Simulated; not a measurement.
A starting guess for Ru:

```yaml
crystal:
  lattice:
    - [2.47280, 0.00000, 0.00000]
    - [0.00000, 2.47280, 0.00000]
    - [0.00000, 0.00000, 2.47280]
  atoms:
    - { symbol: Ru, position: [0.00000, 0.00000, 0.00000] }
```

**Question.** What pressure does PBE (plane waves, PAW) find here?

**Answer.** 11.3 GPa.

**Question.** Cell and atoms are relaxed under the start's symmetry. What changes?

**Answer.** The volume grows by 4.7 % and the energy changes by -24 meV/atom; space group Pm-3m. Structure at the end of this first relaxation, on a 13×13×13 k-mesh:
```yaml
crystal:
  lattice:
    - [2.51075, 0.00000, 0.00000]
    - [0.00000, 2.51075, 0.00000]
    - [0.00000, 0.00000, 2.51075]
  atoms:
    - { symbol: Ru, position: [0.00000, 0.00000, 0.00000] }
```

A made-up cell: these elements were put on the sites of a structure type; neither database checked (COD, Materials Project) lists it. It is not the phase usual at ambient conditions (space group No. 194). Symmetry was held in the PBE relaxation; whether a distortion lowers the energy is not shown. The run is not spin-polarised.

Potentials: the later of the program's two PAW sets.
